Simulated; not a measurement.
The cell whose phonons are given is a generated cell of Mg: the first start was made by placing the elements on the sites of a structure type, and the end was not matched to a known phase here, so it may be hypothetical. Known forms of Mg include space group No. 194.

Phonons of a relaxed structure of Mg by density-functional perturbation theory (low response-accuracy setting, no LO–TO term) at Γ and zone-boundary points with q components 0 or ½ of the primitive reciprocal vectors. Calculation: PBEsol (plane waves to 420 eV, PAW, scalar-relativistic). Γ-centred k-mesh 12×12×12, Fermi–Dirac smearing 0.05 eV. The values are rounded to 5 cm⁻¹; in metals and narrow-gap cells they move by 10 % and more with mesh and smearing.

```
CELL_PARAMETERS angstrom
      0.00000     3.39107     3.39107
      3.39107     0.00000     3.39107
      3.39107     3.39107     0.00000
ATOMIC_POSITIONS crystal
  Mg 0.75000 0.75000 0.75000
  Mg 0.50000 0.50000 0.50000
```

Space group Fd-3m (No. 227), diamond type.

```
q            wavenumbers (cm⁻¹; i marks imaginary)
-----------  -------------------------------------
Γ                                 0 (×3), 200 (×3)
L (½, 0, 0)           75i (×2), 50i, 185, 210 (×2)
X (½, ½, 0)          105i (×2), 125 (×2), 220 (×2)
```

Problem. What do these wavenumbers say about the structure?

Solution. It is dynamically unstable: imaginary modes at L (½, 0, 0) (75i cm⁻¹), X (½, ½, 0) (105i cm⁻¹).

Problem. The atoms are displaced along the most unstable mode at X (½, ½, 0) (one member of a degenerate set) (largest move 0.15 Å) and cell and atoms are relaxed. What results?

Solution. The pattern moves Mg by 1.00 (largest amplitude of each element, relative to the largest of all) and lowers the symmetry to P2₁2₁2₁ (No. 19) in a cell of 4 atoms. On relaxation it does not go back: it reaches Fm-3m (No. 225), fcc (Cu type), 0.82 eV/atom below the parent; volume -41.8 %.

Mg is modelled in the cubic space group Fm-3m (No. 225), the fcc (Cu type) structure, Pearson symbol cF4. Cell: a = b = c = 4.4934 Å, α = β = γ = 90.00°. Mg on 4a is coordinated by 12 Mg at 3.177 Å (cuboctahedral). (Neighbours: up to the widest gap in distance over summed covalent radii, below 1.35, at either atom.)
(The calculation used a cell of 1 atom; values per cell refer to that cell.)

No spin polarisation in the result.
